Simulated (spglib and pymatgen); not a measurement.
```
NbAs
1.0
   -1.73327     1.73327     5.90503
    1.73327    -1.73327     5.90503
    1.73327     1.73327    -5.90503
Nb As
2 2
Direct
  0.49972   0.49972   0.00000
  0.24972   0.74972   0.50000
  0.91728   0.91728   0.00000
  0.66728   0.16728   0.50000
```

Compute the reciprocal basis b1, b2, b3 (a_i·b_j = 2π δ_ij).

rows in 1/Å:
```
0.0000  1.8125  0.5320
1.8125  0.0000  0.5320
1.8125  1.8125  0.0000
```

Zone volume 3.496 Å⁻³.

How many irreducible k-points remain of a Γ-centred 10×10×10 mesh, with time reversal?

102 of 1000.

Which high-symmetry points and path would a band plot use?

This is not unique; one that fits is the path of Hinuma et al. (seekpath, lattice type tI2): Γ–X, X–P, P–N, N–Γ, Γ–M, M–S, S_0–Γ, X–R, G–M.

```csv
point,k1,k2,k3
Γ,0.0000,0.0000,0.0000
X,0.0000,0.0000,0.5000
P,0.2500,0.2500,0.2500
N,0.0000,0.5000,0.0000
M,0.5000,0.5000,-0.5000
S,0.2715,0.7285,-0.2715
S_0,-0.2715,0.2715,0.2715
R,-0.0431,0.0431,0.5000
G,0.5000,0.5000,-0.0431
```

Structure: Materials Project mp-2059, relaxed with DFT. Analysis: spglib and pymatgen, 0.01 Å.
